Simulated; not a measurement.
ZrO2:
Space group P2₁/c (No. 14); a = 5.1893 Å, b = 5.2417 Å, c = 5.3791 Å, α = γ = 90.00°, β = 99.67°

| atom | site | symmetry | x | y | z |
|---|---|---|---|---|---|
| Zr | 4e | 1 | 0.2757 | 0.0439 | 0.2102 |
| O | 4e | 1 | 0.0649 | 0.3262 | 0.3502 |
| O | 4e | 1 | 0.5489 | 0.2567 | 0.0247 |

Relaxed at zero pressure with DFT-PBE with PAW potentials.

Task: The volume is lowered by 6 % and shape and atoms relax at that volume. What pressure results, and how do the axes share the change?

Result: 9.7 GPa; a -2.6 %, b -0.1 %, c -3.8 %; the energy rises by 23 meV/atom.

Task: The gap sampled on the k-mesh is 3.66 eV before. And after?

Result: 3.96 eV.

Task: Give the new structure.

Result: 
Space group P2₁/c (No. 14); a = 5.0553 Å, b = 5.2368 Å, c = 5.1761 Å, α = 90.00°, β = 98.33°, γ = 90.00°

| atom | site | symmetry | x | y | z |
|---|---|---|---|---|---|
| Zr | 4e | 1 | 0.2768 | 0.0401 | 0.2114 |
| O | 4e | 1 | 0.0849 | 0.3637 | 0.3172 |
| O | 4e | 1 | 0.5552 | 0.2606 | 0.0146 |

The phase is kept; no other phase was compared at this pressure.

Space group P2_1/c. The PBE relaxation kept the symmetry of its start. No spin polarisation was allowed. Scalar-relativistic: spin–orbit coupling is off unless named, which matters more the heavier the elements.

Potentials: the earlier of the program's two PAW sets.
